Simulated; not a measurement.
With DFT-PBEsol with PAW potentials, ZnSnN2 in the trigonal phase (R-3m; Zn on 3a, Sn on 3b, N on 6c) relaxes to a = 3.165 Å, c = 15.408 Å. Zn has 6 nearest neighbours from 2.26 Å (octahedral); Sn has 6 nearest neighbours from 2.21 Å (octahedral); N has 6 nearest neighbours from 2.21 Å (octahedral). Its formation energy from the elements is 0.19 eV/atom, with no fitted shifts.

It is gapped at this level: 0.68 eV (indirect). HSE06 on the same cell gives 1.91 eV. Gap from PBEsol with spin–orbit coupling: 0.68 eV. Electrons at the band edge weigh 0.23, 0.25, 0.62 mₑ (principal values).

An equation-of-state fit gives a bulk modulus of 182 GPa. The relaxed-ion elastic constants in GPa are C11 = 369, C12 = 122, C13 = 84.9, C14 = -56.0, C33 = 334, C44 = 14.0. Perturbation theory gives ε∞ = 9.43 (xx = yy), 9.01 (zz). Born charges are Zn +2.80, Sn +4.09, N -3.45 e. Without the LO–TO term the highest mode at Γ lies at 548 cm⁻¹.

The start of the workflow was typed in or built on a structure type; neither database checked (COD, Materials Project) lists it. Its standing as an ambient phase is unchecked. The PBEsol relaxation kept the symmetry of its start. At this level the phase is mechanically unstable. Its formation energy is positive at this level, so the cell may be metastable or incomplete. The references are the lowest solids computed at this level, not always the standard phases (solids in place of the gases). Spin–orbit coupling is left out wherever it is not named.

Potentials: the later of the program's two PAW sets.
